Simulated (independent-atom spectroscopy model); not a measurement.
k-ratios are calculated against notional pure-element standards by Monte Carlo with 8000 tracks; absorption is included, secondary fluorescence is not, and H to Be give no line.

Q: At 10 keV and take-off angle 52.5° a compound of density 3.17 g/cm³ gives the k-ratios K Kα 0.343, Hg Mα 0.316, As Lα 0.269. It holds only these elements. What is its simplest formula?

A: The composition follows by iterating the matrix correction: K₄HgAs₂, with mass fractions K 30.9 %, Hg 39.6 %, As 29.6 %. The matrix corrections, mass fraction over k-ratio, are K 0.90, Hg 1.25, As 1.10; the escaping fractions of the generated X-rays are K 0.91, Hg 0.88, As 0.79.

Run: 0.45 s of CPU time on 1 thread of Intel(R) Xeon(R) Processor @ 2.60GHz (shared host), peak memory 0.87 GiB. The time includes the standards where they had not yet been cached.
